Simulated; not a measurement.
BaTiO$_{3}$ (R3m), relaxed and computed with several functionals (plane waves, PAW).

| functional | a (Å) | c (Å) | V (Å³/atom) | gap (eV) |
|---|---|---|---|---|
| LDA | 5.576 | 6.842 | 12.28 | 2.15 |
| r²SCAN | 5.681 | 6.994 | 13.03 | 2.87 |
| HSE06 | 5.665 | 6.986 | 12.94 | 4.12 |

Not the usual ambient phase: BaTiO3, R3m (Ba on 3a, Ti on 3a, O on 9b). All cells were relaxed under the symmetry of their starts (and spin orders); stability against distortions was not tested throughout. Named crystals with no word on spin ran without spin polarisation. Spin–orbit coupling is left out wherever it is not named.

Potentials: the earlier of the program's two PAW sets. The files were generated under PBE; for other functionals the program regenerates the frozen cores, and for LDA and PBEsol the local potential too.

The program is a plane-wave DFT code.
